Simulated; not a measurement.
With DFT-r²SCAN with PAW potentials, CdTe in the wurtzite structure (P6_3mc) relaxes to a = 4.633 Å, c = 7.596 Å. Cd has 4 nearest neighbours from 2.84 Å (tetrahedral); Te has 4 nearest neighbours from 2.84 Å (tetrahedral). Its formation energy from the elements is -0.56 eV/atom, with no fitted shifts.

The Kohn–Sham gap is 1.21 eV (direct). The valence maximum lies at Γ and the conduction minimum at Γ. The screened hybrid HSE06 puts the gap at 1.55 eV. Gap from r²SCAN with spin–orbit coupling: 0.94 eV. The electron mass is 0.086, 0.097, 0.097 mₑ (principal values).

The bulk modulus is 40.0 GPa. The relaxed-ion elastic constants in GPa are C11 = 59.3, C12 = 33.1, C13 = 26.6, C33 = 69.4, C44 = 11.5. The elastic constants imply a Debye temperature near 159 K. Without the LO–TO term the highest mode at Γ lies at 142 cm^-1. Bader charges are Cd +0.62, Te -0.62 e.

The workflow started from a Materials Project entry (that database holds measured and hypothetical structures alike); the Crystallography Open Database copy checked does not list it. It is not the phase usual at ambient conditions (space group No. 216). Symmetry was held in the r²SCAN relaxation; of distortions, only those at the zone centre were tested. The references are the lowest solids computed at this level, not always the standard phases. Spin–orbit coupling is left out wherever it is not named.

Potentials: the earlier of the program's two PAW sets. The files were generated under PBE; for other functionals the program regenerates the frozen cores, and for LDA and PBEsol the local potential too.
